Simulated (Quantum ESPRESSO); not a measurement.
Zr3TiO8, space group Pm-3m (No. 221):

```yaml
crystal:
  lattice:
    - [5.04985, 0.00000, 0.00000]
    - [0.00000, 5.04985, 0.00000]
    - [0.00000, 0.00000, 5.04985]
  atoms:
    - { symbol: Ti, position: [0.00000, 0.00000, 0.00000] }
    - { symbol: O, position: [0.24579, 0.75421, 0.75421] }
    - { symbol: O, position: [0.24579, 0.24579, 0.75421] }
    - { symbol: Zr, position: [0.00000, 0.50000, 0.50000] }
    - { symbol: O, position: [0.24579, 0.24579, 0.24579] }
    - { symbol: O, position: [0.24579, 0.75421, 0.24579] }
    - { symbol: Zr, position: [0.50000, 0.00000, 0.50000] }
    - { symbol: O, position: [0.75421, 0.75421, 0.24579] }
    - { symbol: O, position: [0.75421, 0.24579, 0.24579] }
    - { symbol: Zr, position: [0.50000, 0.50000, 0.00000] }
    - { symbol: O, position: [0.75421, 0.24579, 0.75421] }
    - { symbol: O, position: [0.75421, 0.75421, 0.75421] }
```
The cell was made here from a computed Materials Project entry: one of 4 Zr replaced by Ti, cell and atoms relaxed (PBE without dispersion, pw.x of a modified build of Quantum ESPRESSO, symmetry kept). The parent is ZrO2 in Fm-3m. The swapped cell is a model, not a known phase. Stability against distortions was not tested. The run has no spin polarisation.

| site | Wyckoff letter | site symmetry |
|---|---|---|
| Ti | a | m-3m |
| O | g | 3m |
| Zr | c | 4/mmm |

Cores are frozen. Against all-electron runs on small test molecules, this scheme's |Vzz| missed by −2 to +6 % on O. Zr had no test against all-electron runs.

Question: Where does symmetry force the field gradient to vanish or to be axial, and what does the PAW reconstruction of the field gradient on a scalar-relativistic PBE ground state (Quantum ESPRESSO, JTH datasets) give?

Answer: 
```csv
site,by symmetry,Vzz (a.u.),η_Q
Ti,vanishes (cubic site),0,–
O,"axial, η = 0 (an axis of order 3 or more)",0.269,0.00
Zr,"axial, η = 0 (an axis of order 3 or more)",0.209,0.00
```
